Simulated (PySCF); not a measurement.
# ClSr+ (SMILES [Cl][Sr+]): values from several kinds of calculation

```tsv
quantity	value	level	conditions
highest occupied level	-15.36 eV	HF/def2-TZVPD, PySCF	[1]
highest occupied level	-13.71 eV	M06-2X/def2-TZVPD, PySCF	[1]
highest occupied level	-13.67 eV	M06-2X/def2-TZVPD, PySCF	[2]
highest occupied level	-11.29 eV	PBE/def2-TZVPD, PySCF	[1]
highest occupied level	-12.46 eV	PBE0/def2-TZVPD, PySCF	[2]
mean static polarisability	29.6 bohr³	HF/def2-TZVPD, PySCF	[1]
mean static polarisability	32.6 bohr³	M06-2X/def2-TZVPD, PySCF	[1]
mean static polarisability	32.7 bohr³	M06-2X/def2-TZVPD, PySCF	[2]
mean static polarisability	36.0 bohr³	PBE/def2-TZVPD, PySCF	[1]
mean static polarisability	33.7 bohr³	PBE0/def2-TZVPD, PySCF	[2]
orbital gap	10.33 eV	HF/def2-TZVPD, PySCF	[1]
orbital gap	7.04 eV	M06-2X/def2-TZVPD, PySCF	[1]
orbital gap	6.99 eV	M06-2X/def2-TZVPD, PySCF	[2]
orbital gap	3.70 eV	PBE/def2-TZVPD, PySCF	[1]
orbital gap	5.54 eV	PBE0/def2-TZVPD, PySCF	[2]
```

[1] gas phase, geometry r2SCAN-D4/def2-TZVPD. [2] gas phase, geometry B3LYP-D3(BJ)/def2-TZVPD.

Each value carries the errors of the level beside it; levels differ from row to row.
